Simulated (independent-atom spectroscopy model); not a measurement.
# Electron backscattering and penetration of LuInNi₄

Material: LuInNi₄, density 10.528 g/cm³ (from a DFT-relaxed cell). Monte Carlo simulation with 6000 electron tracks, free-atom Dirac elastic cross sections and the Joy-Luo stopping power; no straggling, secondaries or channelling.

Beam tilt 30° from the normal.

```
beam (keV)  backscatter coefficient  mean exit energy / beam energy  depth holding 99 % of tracks (nm)  median deposition depth (nm)  radius holding 90 % of exits (nm)
         5                     0.40                            0.73                                 97                            27                                 51
         7                     0.40                            0.74                                160                            46                                 88
        30                     0.42                            0.75                               1700                           480                                920
```

Run: 1.4 s of CPU time on 1 thread of Intel(R) Xeon(R) Processor @ 2.60GHz (shared host), peak memory 0.87 GiB.
